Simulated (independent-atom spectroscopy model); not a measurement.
**Electron backscattering and penetration of Sc**

Material: Sc, density 2.99 g/cm³ (nominal value). Monte Carlo simulation with 6000 electron tracks, free-atom Dirac elastic cross sections and the Joy-Luo stopping power; no straggling, secondaries or channelling.

Input settings:

```yaml
task: "sem"
elements: ["Sc"]
counts: [1]
density: 2.99   # g/cm^3
beam_energy: [20, 30, 50]   # keV
tilt: 0   # deg
```

Beam tilt 0° from the normal.

```
beam (keV)  backscatter coefficient  mean exit energy / beam energy  depth holding 99 % of tracks (nm)  median deposition depth (nm)  radius holding 90 % of exits (nm)
        20                     0.24                            0.66                               3000                          1000                               1800
        30                     0.24                            0.65                               6100                          2000                               3600
        50                     0.22                            0.65                              14000                          4900                               8600
```

Run: 3.1 s of CPU time on 1 thread of Intel(R) Xeon(R) Processor @ 2.60GHz (shared host), peak memory 0.87 GiB.
